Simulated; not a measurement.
## CmSe2 in the CdCl2-type structure

Method: PBE+U (U_eff = 4 eV on Cm 5f), scalar-relativistic; collinear spin; PAW, 420 eV, Γ-centred 8×8×8 mesh, 0.05 eV Gaussian smearing; PAW files: the program's generated set soft_2.

```
Cm Se
1.0
     2.20410    1.27253    5.57256
    -2.20410    1.27253    5.57256
     0.00000   -2.54507    5.57256
Cm Se
1 2
Direct
  0.00000 0.00000 0.00000
  0.24716 0.24716 0.24716
  0.75284 0.75284 0.75284
```

This is a trial structure; measured cells of the compound in the Crystallography Open Database are in space group P4/nmm.

At this volume the pressure is -0.57 GPa; it isn't quite the equilibrium of this level of theory.

```
Space group             : R-3m (No. 166)
Volume                  : 31.26 Å³/atom
Band gap                : zero (metallic)
Magnetic state          : ferromagnetic
Site spin moments       : Cm 6.78; Se -0.24 μB
Spin moment of the cell : 6.44 μB
Bader charges           : Cm 1.69; Se -0.85 e
```

Question: Fill in the f electrons (orthogonalised atomic orbitals) (PBE+U).

Answer: Cm 7.08.

Question: What does PBE+U give for the density of states at the Fermi level?

Answer: about 1 states/(eV·atom).

Formal charges Cm⁴⁺, Se²⁻ leave Cm⁴⁺ with an open 5f⁶ shell. The run still finds no gap: within 0.1 eV of the Fermi level the projected states are 88 % Se 4p.

Bader charges against formal ones: Cm +1.69 (+4), Se −0.85 (−2). The cations give up 42 % of the formal charge; Bader charges stay under formal ones because the anions' density reaches into the cations' basins, the more so the higher the formal charge and the softer the anion.

For elements this heavy, spin–orbit coupling would shift levels and gaps; it isn't included here. The run wasn't fully tested for a lower electronic state. Site moments are of spin, integrated over atomic spheres. The structure is layered, and this functional has no dispersion term, so the layers' spacing is poorly fixed, often too long, and so is what hangs on it. The moments were started parallel, and the real magnetic order may be another.

Run time: the run behind this (3 atoms in its input, 2 SCF iterations) took 54 s of wall time on 2 threads (processor not recorded). The program was a development build.
